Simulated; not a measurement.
**SrCl₂O₄: ⁸⁷Sr nuclear quadrupole resonance**

Cell: an entry of the Crystallography Open Database (COD), its atoms then relaxed with PBE in this cell.

Space group Ccce:1 (No. 68); a = 5.9799, b = 12.7519, c = 5.9787 Å.

| site | Wyckoff | site symmetry | x | y | z |
| --- | --- | --- | --- | --- | --- |
| Sr | 4b | 222 | 0.5000 | 0.0000 | 0.0000 |
| Cl | 8f | .2. | 0.5000 | 0.3273 | 0.0000 |
| O | 16i | 1 | 0.8436 | 0.8970 | 0.8457 |

One atom of each set is listed; the run and its k-mesh use a cell of 14 atoms with edges of 7.04, 7.04, 5.98 Å.

Method: Kohn–Sham DFT, PBE, plane waves and PAW, with spin–orbit coupling, 420 eV cutoff, Γ-centred 6×6×5 k-points, Fermi–Dirac smearing 0.05 eV.

⁸⁷Sr: I = 9/2, Q = 305.0 mb (year-2017 value). Static lattice, zero field.

(1) At which frequencies do the ⁸⁷Sr NQR lines lie?

## Answers

(1) For I = 9/2 and η = 0 the lines are |C_Q|/24 times 1, 2, 3 and 4; η shifts the lowest up most.

```json
{"site": "Sr", "atoms": "2", "V_zz (10²¹ V/m²)": "3.69", "C_Q (MHz)": "27.2", "η": "0.20", "line frequencies (MHz)": "1.47, 2.18, 3.38, 4.52"}
```

Run time: the run behind this (14 atoms in its input) took 6.7 min of wall time on one thread of Arm Neoverse V2, with a peak memory of 1.8 GiB. The host was shared, so the time is rough. The program was a development build.
